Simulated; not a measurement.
MoPt (CsCl type), relaxed with PBEsol (plane waves, PAW): a = b = c = 3.140 Å, α = β = γ = 90.00°.

- ΔH_f (eV/atom): 0.24
- B₀ by P(V) fit (GPa): 272

Q: The same phase is relaxed and computed with PBE in the same code. What are the cell and these values now?

A: a = 3.176 Å, b = 3.176 Å, c = 3.176 Å, α = 90.00°, β = 90.00°, γ = 90.00°.

- ΔH_f (eV/atom): 0.23
- B₀ by P(V) fit (GPa): 245

Typed or built starts, not in the databases checked: MoPt, CsCl type. Unstable at this level: MoPt, CsCl type with PBEsol. All cells were relaxed under the symmetry of their starts (and spin orders); stability against distortions was not tested throughout. Named crystals with no word on spin ran without spin polarisation. Scalar-relativistic: spin–orbit coupling is off unless named, which matters more the heavier the elements.

Potentials: the earlier of the program's two PAW sets. The files were generated under PBE; for other functionals the program regenerates the frozen cores, and for LDA and PBEsol the local potential too.

The program is a plane-wave DFT code.

Formation energies count from the lowest solids of the elements computed at the same level, not from gases.
